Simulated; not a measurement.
# Zr: computed property card

Zr:
```
CELL_PARAMETERS angstrom
      5.04224     0.00000     0.00000
     -2.52112     4.36671     0.00000
      0.00000     0.00000     3.14867
ATOMIC_POSITIONS crystal
  Zr 0.00000 0.00000 0.00000
  Zr 0.33333 0.66667 0.50000
  Zr 0.66667 0.33333 0.50000
```

Space group P6/mmm (No. 191); conventional cell a = b = 5.042 Å, c = 3.149 Å, α = β = 90.00°, γ = 120.00°.

Method: DFT-PBE with PAW potentials. The cell and atoms are relaxed at this level. Other levels are named where they apply.

**Cell and energy**

* **Volume per atom**: 23.11 Å³
* **Density**: 6.56 g/cm³

**Electronic structure**

* **Electronic character**: metallic (no gap)
* **Density of states at the Fermi level**: 0.90 states/eV per atom (mean over ±0.08 eV)
* **Gap with spin–orbit coupling**: none (metallic)

**Mechanics**

* **Bulk modulus (Birch–Murnaghan fit)**: 95.3 GPa
* **Pressure derivative B′**: 3.5

This is a known high-pressure phase of the composition, computed here at zero pressure and temperature. Symmetry was held in the PBE relaxation; whether a distortion lowers the energy is not shown. The run is not spin-polarised. Axis ratios of metals converge slowly with the k-mesh, so a and c are less sure than the volume. Spin–orbit coupling is left out wherever it is not named.

Potentials: the later of the program's two PAW sets.
